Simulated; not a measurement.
Problem. Name crystals whose computed values (plane-wave PAW PBEsol) fall in these windows: Θ_D (K) 960 to 1400; G_Hill (GPa) 130 to 170.

Solution. 

```tsv
crystal	Θ_D (K)	G_Hill (GPa)
Be12Mo, I4/mmm (Mo on 2a, Be on 8f, Be on 8i, Be on 8j)	1140	157
AlBN2, P3m1 (B on 1b, N on 1b, Al on 1c, N on 1c)	1070	141
Si3N4, P31c (Pearson symbol hP28)	969	130
Si3N4, I-43d (N on 16c, Si on 12b)	1010	146
```
Others may fit too.

Typed or built starts, not in the databases checked: Be12Mo, I4/mmm (Mo on 2a, Be on 8f, Be on 8i, Be on 8j); AlBN2, P3m1 (B on 1b, N on 1b, Al on 1c, N on 1c). Si3N4, P31c is the α phase, commonly made at ambient pressure though β is the more stable; Si3N4, I-43d is a hypothetical denser polymorph. All cells were relaxed under the symmetry of their starts (and spin orders); stability against distortions was not tested throughout. Named crystals with no word on spin ran without spin polarisation. Spin–orbit coupling is left out wherever it is not named.

Potentials: the earlier of the program's two PAW sets. The files were generated under PBE; for other functionals the program regenerates the frozen cores, and for LDA and PBEsol the local potential too.
